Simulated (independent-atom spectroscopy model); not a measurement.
Line intensities are computed for a thin foil, without absorption or detector efficiency. Only a fixed set of main lines is modelled (Kα, Kβ; from Sc Lℓ, Lη, Lα, Lβ1-4,6,15, Lγ1-3; from Gd Mα and Mβ, which are rough), and Siegbahn partners within 80 eV are merged at their weighted mean. Lines under 0.5 % are left out. Conditions: 200 keV beam, spectrum up to 20 keV.

Q: Which composition gives this spectrum?

```tsv
energy (keV)	relative intensity
1.120	4.5
1.155	1.7
1.282	96.2
1.317	40.7
1.384	5.7
2.767	3.7
2.957	1.1
3.133	100.0
3.317	38.7
3.389	9.8
3.430	0.72
3.528	10.1
3.718	4.0
3.951	1.8
3.954	1.7
4.331	0.56
4.465	45.1
4.827	20.1
4.897	7.9
5.157	7.1
5.531	3.3
5.804	1.8
10.532	78.8
11.724	11.5
```

In this model the signal per atom, relative to the largest, is 0.962 for the peak at 1.282, 1.00 for the peak at 3.133, 0.903 for the peak at 4.465.

A. Ba₃Cd₂As₄
B. Ba₂Cd₂As₃
C. BaCd₂As₂
D. Ba₂CdAs₂

A: C. Assignments: 1.120 As Lℓ, 1.155 As Lη, 1.282 As Lα1,2, 1.317 As Lβ1, 1.384 As Lβ3,4, 2.767 Cd Lℓ, 2.957 Cd Lη, 3.133 Cd Lα1,2, 3.317 Cd Lβ1, 3.389 Cd Lβ3,4, 3.430 Cd Lβ6, 3.528 Cd Lβ2,15, 3.718 Cd Lγ1, 3.951 Cd Lγ2,3, 3.954 Ba Lℓ, 4.331 Ba Lη, 4.465 Ba Lα1,2, 4.827 Ba Lβ1, 4.897 Ba Lβ3,4, 5.157 Ba Lβ2,15, 5.531 Ba Lγ1, 5.804 Ba Lγ2,3, 10.532 As Kα1,2, 11.724 As Kβ1,3. Intensity over signal per atom gives As 96.2/0.962 ≈ 100, Cd 100.0/1.00 ≈ 100, Ba 45.1/0.903 ≈ 50, in the ratio 2 : 2 : 1.
